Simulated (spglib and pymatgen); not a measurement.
# Ge2Mo in I4/mmm

Space group I4/mmm (No. 139); a = b = 3.3202 Å, c = 8.1864 Å, α = β = γ = 90.00°

| atom | site | symmetry | x | y | z |
|---|---|---|---|---|---|
| Ge | 4e | 4mm | 0.0000 | 0.0000 | 0.3383 |
| Mo | 2a | 4/mmm | 0.0000 | 0.0000 | 0.0000 |

**Question.** What layers does a cut along (110) meet, and what is the surface unit cell?

**Answer.** Surface mesh 4.695 Å × 4.719 Å, angle 119.8°, area 19.22 Å². The stacking repeats (up to a lateral shift) every 2.348 Å. Layers (atoms within 0.1 Å grouped), per mesh:

```tsv
layer	height (Å)	atoms	gap to next (Å)
1	0.00	Ge2 Mo	2.35
```

Coordinates from mp-10201 of the Materials Project (computed, not measured). Analysis: spglib and pymatgen, 0.01 Å.
